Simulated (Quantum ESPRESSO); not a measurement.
```yaml
crystal:
  lattice:
    - [6.28644, 0.00000, 0.00000]
    - [-3.14322, 5.44422, 0.00000]
    - [0.00000, 0.00000, 4.84069]
  atoms:
    - { symbol: Sn, position: [0.00000, 0.00000, 0.00000] }
    - { symbol: H, position: [0.33333, 0.66667, 0.83851] }
    - { symbol: H, position: [0.66667, 0.33333, 0.16149] }
    - { symbol: H, position: [0.51067, 0.75533, 0.55747] }
    - { symbol: H, position: [0.48933, 0.24467, 0.44253] }
    - { symbol: H, position: [0.24467, 0.75533, 0.55747] }
    - { symbol: H, position: [0.75533, 0.24467, 0.44253] }
    - { symbol: H, position: [0.24467, 0.48933, 0.55747] }
    - { symbol: H, position: [0.75533, 0.51067, 0.44253] }
    - { symbol: N, position: [0.33333, 0.66667, 0.63487] }
    - { symbol: N, position: [0.66667, 0.33333, 0.36513] }
    - { symbol: F, position: [0.30497, 0.15249, 0.76727] }
    - { symbol: F, position: [0.69503, 0.84752, 0.23273] }
    - { symbol: F, position: [0.84751, 0.15249, 0.76727] }
    - { symbol: F, position: [0.15249, 0.84752, 0.23273] }
    - { symbol: F, position: [0.84751, 0.69503, 0.76727] }
    - { symbol: F, position: [0.15249, 0.30497, 0.23273] }
```
The cell was made here from a computed Materials Project entry: H2 and its equivalents moved by 0.04 Å along (0.00, 0.00, -1.00), space group kept. The parent is SnH8(NF3)2 in P-3m1; whether this form has been observed was not checked. Stability against distortions was not tested.

A lattice sum over point charges, one formal value an element (Sn +4, H +1, N -3, F -1), with no Sternheimer factor, costs far less than a self-consistent run. Taken along the main axis of each site's self-consistent tensor, it gives:

| site | V along that axis, point charges (a.u.) |
|---|---|
| Sn (atom 1) | 0.010 |
| H1 (atoms 2, 3) | -0.846 |
| H2 (atoms 4, 5, 6, 7, 8, 9) | -0.712 |
| N (atoms 10, 11) | 0.060 |
| F (atoms 12, 13, 14, 15, 16, 17) | 0.139 |

How do the values of the PAW reconstruction of the field gradient on a scalar-relativistic PBE ground state (a modified build of Quantum ESPRESSO, JTH datasets) compare?


```json
[
 {"site": "Sn", "Vzz, PAW (a.u.)": "0.126", "PAW over point charges": "13"},
 {"site": "H1", "Vzz, PAW (a.u.)": "0.431", "PAW over point charges": "-0.5"},
 {"site": "H2", "Vzz, PAW (a.u.)": "0.287", "PAW over point charges": "-0.4"},
 {"site": "N", "Vzz, PAW (a.u.)": "0.035", "PAW over point charges": "0.6"},
 {"site": "F", "Vzz, PAW (a.u.)": "1.285", "PAW over point charges": "9.2"}
]
```
Along that axis the sign differs on H1, H2.  Cores are frozen. Against all-electron runs on small test molecules, this scheme's |Vzz| missed by −3 to +1 % on H, under 1 % on N, −6 to +4 % (−29 % in KF) on F. Sn had no test against all-electron runs. Spin–orbit coupling is left out, a limit on Sn.
